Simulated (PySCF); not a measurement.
What different calculations give for C2H3ClN2Si (SMILES Cl[SiH]1N=CC=N1)

```tsv
quantity	value	level	conditions
dipole moment	2.03 D	PBE/def2-TZVP, PySCF	[1]
dipole moment	2.37 D	ωB97X/def2-TZVP, PySCF	[1]
highest occupied level	-6.56 eV	PBE/def2-TZVP, PySCF	[1]
highest occupied level	-10.45 eV	ωB97X/def2-TZVP, PySCF	[1]
mean static polarisability	68.4 bohr³	PBE/def2-TZVP, PySCF	[1]
mean static polarisability	64.7 bohr³	ωB97X/def2-TZVP, PySCF	[1]
orbital gap	2.83 eV	PBE/def2-TZVP, PySCF	[1]
orbital gap	9.96 eV	ωB97X/def2-TZVP, PySCF	[1]
```

[1] gas phase, geometry PBE0-D3(BJ)/def2-SVP.

Read each number with its level of theory.
